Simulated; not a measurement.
A starting guess for HgTe:

```xyz
2
Lattice="4.0517 0.0000 0.0000 -2.0258 3.5089 0.0000 0.0000 0.0000 3.9543" Properties=species:S:1:pos:R:3 pbc="T T T"
Hg     0.0000     0.0000     0.0000
Te     2.0258     1.1696     1.9771
```

What pressure does plane-wave PAW r²SCAN find here?

1.0 GPa.

Cell and atoms are relaxed under the start's symmetry. What changes?

The volume grows by 2.9 % and the energy changes by -5 meV/atom; space group P-6m2. Structure at the end of this first relaxation, on a coarse k-mesh:
```xyz
2
Lattice="4.1484 0.0000 0.0000 -2.0742 3.5927 0.0000 0.0000 0.0000 3.8814" Properties=species:S:1:pos:R:3 pbc="T T T"
Hg     0.0000     0.0000     0.0000
Te     2.0742     1.1976     1.9407
```

A made-up cell: these elements were put on the sites of a structure type; neither database checked (COD, Materials Project) lists it. It is not the phase usual at ambient conditions (space group No. 216). Symmetry was held in the r²SCAN relaxation; its stability against distortions is not shown here. Spin–orbit coupling is left out wherever it is not named.

Potentials: the later of the program's two PAW sets.
